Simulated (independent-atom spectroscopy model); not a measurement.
Simulated ion backscattering from a thin film (Rutherford cross sections with L'Ecuyer screening, mean atomic weights, no energy loss or resonances); ideal resolution, and atoms about as light as the ion give no peak. Conditions: 2 MeV ⁷Li ions, scattering angle 160°.

Question: Every element of the compound shows at least one peak. Which elements are present, and in what ratio?

```
energy (keV)  relative intensity
        1007                17.7
        1301                76.8
        1389               100.0
```

In this model the signal per atom, relative to the largest, is 0.354 for the peak at 1007, 0.768 for the peak at 1301, 1.00 for the peak at 1389.

Answer: CaCu₂As₂. Assignments: 1007 Ca, 1301 Cu, 1389 As. Intensity over signal per atom gives Ca 17.7/0.354 ≈ 50, Cu 76.8/0.768 ≈ 100, As 100.0/1.00 ≈ 100, in the ratio 1 : 2 : 2.
